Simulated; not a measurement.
How the gradients follow the element M in Cs3ZnH5 and its analogues

Computed with an electronic-structure code: DFT, r2SCAN, plane waves and PAW, scalar-relativistic, 500 eV cutoff. The cells come from the Materials Project (computed, not necessarily observed phases), with the atoms as given. Spin–orbit coupling is left out, which moves gradients at and beside heavy atoms (Cs) by some per cent and at some sites by far more. All compounds take space group I4/mcm with the same Wyckoff sites and nearly the same cell shape, and differ in the element M (H, Cl, Br). Sites are named by their Wyckoff letter. V_zz in 10²¹ V/m².

```csv
M,compound,source,cell edges (Å),first shell of Cs on a,Cs on a: V_zz (η),Cs on h: V_zz (η),M on c: V_zz (η)
H,Cs3ZnH5,MP,"8.248, 12.213",10 H at 3.05–3.46 Å,-4.71 (0.00),-5.01 (0.25),<0.005 (–)
Cl,Cs3ZnCl5,MP,"9.263, 14.504",10 Cl at 3.63–3.82 Å,-3.73 (0.00),-6.28 (0.08),0.47 (0.00)
Br,Cs3ZnBr5,MP,"9.699, 15.202",10 Br at 3.80–4.00 Å,?,?,?
```

Problem. Estimate the values withheld for Cs3ZnBr5.

Solution. Cs on a: -3.51 (0.00); Cs on h: -5.66 (0.06); Br on c: 0.84 (0.00).

Run times: 3 timed runs behind this (inputs of 18 atoms) took 1.8 to 3.5 min of wall time each, on one thread of AMD EPYC 7R43 (Zen 3) or Arm Neoverse V1 (where recorded). Some hosts were shared, so the times are rough. The program was a development build.
